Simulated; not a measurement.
Crystals of one structure type (bcc (W type)), relaxed and computed with an electronic-structure code at the LDA level (PAW).

| crystal | a (Å) | spin order and moments (μB) |
|---|---|---|
| Na | 4.053 | not spin-polarised |
| K | 5.046 | not spin-polarised |
| Ca | 4.217 | not spin-polarised |
| Cr | 2.788 | moments vanished |
| Mo | ___ | not spin-polarised |
| Cs | 5.759 | not spin-polarised |
| Ba | 4.751 | not spin-polarised |
| Hg | 3.562 | not spin-polarised |

Complete the blanks.


- Mo, a (Å): 3.111

Not the usual ambient phase: Ca, bcc (W type); Hg, bcc (W type). Relaxed far from the usual cell of the phase: Cs, bcc (W type); Ba, bcc (W type). Began spin-polarised and lost the moments: Cr, bcc (W type). Gas or liquid at ambient conditions: Hg, bcc (W type). All cells were relaxed under the symmetry of their starts (and spin orders); stability against distortions was not tested throughout. Rows with no word on spin ran without spin polarisation. Scalar-relativistic: spin–orbit coupling is off unless named, which matters more the heavier the elements.

Potentials: the later of the program's two PAW sets.
